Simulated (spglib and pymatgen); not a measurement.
```cif
data_O24W8
_chemical_formula_sum 'W8 O24'
_space_group_name_H-M_alt 'P21/c'
_space_group_IT_number 14
_space_group_name_Hall '-P 2ybc'
_cell_length_a 7.71889
_cell_length_b 7.68022
_cell_length_c 7.75096
_cell_angle_alpha 90.000
_cell_angle_beta 90.183
_cell_angle_gamma 90.000
loop_
_space_group_symop_operation_xyz
  'x, y, z'
  '-x, -y, -z'
  '-x, y+1/2, -z+1/2'
  'x, -y+1/2, z+1/2'
loop_
_atom_site_label
_atom_site_type_symbol
_atom_site_symmetry_multiplicity
_atom_site_Wyckoff_symbol
_atom_site_fract_x
_atom_site_fract_y
_atom_site_fract_z
_atom_site_occupancy
W1 W 4 e 0.48857 0.24694 0.23470 1
W2 W 4 e 0.01095 0.74486 0.23478 1
O1 O 4 e 0.00115 0.23257 0.00315 1
O2 O 4 e 0.50107 0.23368 0.49656 1
O3 O 4 e 0.01264 0.99888 0.26757 1
O4 O 4 e 0.51306 0.49903 0.26629 1
O5 O 4 e 0.25351 0.73701 0.24537 1
O6 O 4 e 0.24644 0.26283 0.24560 1
```

**Question.** Do the factor-group analysis of the Γ-point phonons.

**Answer.** Point group 2/m, 32 atoms in the primitive cell, 96 modes. Γ = 24Ag + 24Bg + 24Au + 24Bu. Acoustic: Au + 2Bu. IR active: 23Au + 22Bu. Raman active: 24Ag + 24Bg. Silent: none. (Labels as in phonopy's character tables, standard setting.)

Coordinates from mp-619461 of the Materials Project (computed, not measured). (spglib and pymatgen; tolerance 0.01 Å.)
